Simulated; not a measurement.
BaF$_{2}$:
```
CELL_PARAMETERS angstrom
      4.40258     0.00000     0.00000
     -2.20129     3.81275     0.00000
      0.00000     0.00000     6.00812
ATOMIC_POSITIONS crystal
  Ba 0.33333 0.66667 0.25000
  Ba 0.66667 0.33333 0.75000
  F  0.00000 0.00000 0.50000
  F  0.00000 0.00000 0.00000
  F  0.66667 0.33333 0.25000
  F  0.33333 0.66667 0.75000
```

Tensor components refer to the Cartesian frame of this cell.

Problem. Give the high-frequency dielectric tensor and the Born effective charge tensors of the independent atoms from DFPT, plane-wave PAW r²SCAN.

Solution. 
ε∞:
```
2.64  0.00  0.00
0.00  2.64  0.00
0.00  0.00  2.48
```
Z* of atom 1 (Ba), rows: field, columns: displacement, in e:
```
2.90  0.00  0.00
0.00  2.90  0.00
0.00  0.00  2.30
```
Z* of atom 3 (F), rows: field, columns: displacement, in e:
```
-1.40   0.00   0.00
 0.00  -1.40   0.00
 0.00   0.00  -1.17
```
Z* of atom 5 (F), rows: field, columns: displacement, in e:
```
-1.51   0.00   0.00
 0.00  -1.51   0.00
 0.00   0.00  -1.13
```

Static charges for comparison (Bader): Ba1 +1.71, F3 -0.86, F5 -0.85 e. Born charges measure polarisation by displacement and can exceed these by far.

Space group P6_3/mmc. The first step of the workflow began from a Materials Project structure, measured or hypothetical; the Crystallography Open Database copy checked does not list it. It is not the phase usual at ambient conditions (space group No. 225). The r²SCAN relaxation kept the symmetry of its start. At this level the phase is dynamically unstable (imaginary phonons). Scalar-relativistic: spin–orbit coupling is off unless named, which matters more the heavier the elements.

Potentials: the later of the program's two PAW sets.
